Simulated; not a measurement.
**Structure search for EuCl3**

The calculation used DFT PBE, scalar-relativistic, plane waves, PAW. Settings: cutoff 420 eV, Γ-centred meshes spaced at most about 0.3 Å⁻¹, and about 0.25 Å⁻¹ or finer for metals (2π included), Gaussian smearing. Spin is collinear.

Energies over the elements count from the elements' standard structures at the same level (Cl₂ as a molecule), with no fitted energy shifts.

These are static total energies at zero pressure. Only the structures computed here compete, so a lower one can exist. In such compounds of Eu a zero gap at this level may well be an artefact, since no Hubbard U is applied. The magnetic state reached may not be the lowest.

Invented guesses and database cells were relaxed alike, and ends that match in structure, energy and magnetic state were merged. ΔE counts from the first row. Coordination counts Cl atoms around Eu (those within 1.25 times the shortest such distance or 1.15 times the sum of covalent radii). The ends were matched against large subsets of the Crystallography Open Database and the Materials Project, so a missing match doesn't prove that a structure is unreported.

| # | reached from | type and space group | atoms | Å³/atom | coordination | ΔE (meV/atom) | gap on mesh (eV) | moments | in databases |
| --- | --- | --- | --- | --- | --- | --- | --- | --- | --- |
| 1 | a Materials Project cell (its symmetry changed) | P6_3/m (No. 176) | 8 | 26.1 | Eu 9 | 0 | 0.00 | parallel, 6.3 μB | Materials Project, symmetry changed |
| 2 | YIn3 type (Pm-3m) | Pm-3m (No. 221) | 4 | 23.0 | Eu 12 | 391 | 0.00 | parallel, 6.6 μB, with smaller opposite ones on Cl | no match |
| 3 | random cell | P6/mmm (No. 191) | 4 | 26.8 | Eu 12 | 862 | 0.00 | parallel, 6.9 μB, with smaller opposite ones on Cl | no match |

The lowest: Space group P6_3/m (No. 176), hexagonal, a = 7.571 Å, c = 4.204 Å. Around Eu lie 9 Cl at 2.88–2.99 Å; Cl has 3 Eu at 2.88–2.99 Å and 8 Cl at 3.31–3.43 Å. Its energy over the elements is −1.98 eV/atom. A negative formation energy is needed for stability but isn't enough: competing phases decide. Materials Project cells can be hypothetical, and an observed structure of this formula, if there is one, may be missing.

```
CELL_PARAMETERS angstrom
7.57060 0.00000 0.00000
-3.78530 6.55633 0.00000
0.00000 0.00000 4.20398
ATOMIC_POSITIONS crystal
Eu 0.33333 0.66667 0.75000
Eu 0.66667 0.33333 0.25000
Cl 0.69470 0.60683 0.75000
Cl 0.39317 0.08788 0.75000
Cl 0.08788 0.69470 0.25000
Cl 0.30530 0.39317 0.25000
Cl 0.60683 0.91212 0.25000
Cl 0.91212 0.30530 0.75000
```

The second: Space group Pm-3m (No. 221), cubic, a = 4.516 Å. Eu is surrounded by 12 Cl at 3.19 Å; Cl has 4 Eu at 3.19 Å and 8 Cl at 3.19 Å. Counting Cl atoms around Eu, the first has Eu 9 and the second has Eu 12. Cells relaxed within their symmetry can be saddle points. Some types were kept out of the candidates beforehand, so the set may lack a known form.
